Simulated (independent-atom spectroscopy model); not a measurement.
Simulated survey. Each area is atoms × Dirac-Hartree-Slater cross section × dipole angular factor (unpolarised light) × TPP-2M mean free path, with flat transmission and tabulated elemental binding energies, so there are no chemical shifts. The TPP-2M gap parameter is set to 0, which shortens the paths if the solid is an insulator. At this photon energy non-dipole terms are ignored and TPP-2M is extrapolated. Listed are full shells bound by more than 14 eV, with kinetic energy above 150 eV and area above 1 % of the strongest (a doublet is listed only if both partners pass the cuts on binding and kinetic energy, and then whole if its stronger partner passes 1 %); Auger lines and the 2s levels of N, O and F are left out, and shallow levels are bands in real solids. Conditions: photon energy 2984.3 eV, 54.7° between source and analyser; density 5.434 g/cm³.

**Question.** Which composition gives this spectrum?

```tsv
binding energy (eV)	relative intensity
37.2	18.3
66.3	16.7
72.6	2.2
117.8	6.1
512.1	90.8
519.8	47.4
626.7	100.0
1559.0	62.3
```

In this model the signal per atom, relative to the largest, is 0.535 for the peak at 626.7, 1.00 for the peak at 1559.0.

A. Al₃V
B. AlV
C. AlV₃
D. AlV₂

**Answer.** C. Assignments: 37.2 V 3p, 66.3 V 3s, 72.6 Al 2p, 117.8 Al 2s, 512.1 V 2p3/2, 519.8 V 2p1/2, 626.7 V 2s, 1559.0 Al 1s. Intensity over signal per atom gives V 100.0/0.535 ≈ 190, Al 62.3/1.00 ≈ 62, in the ratio 3 : 1.
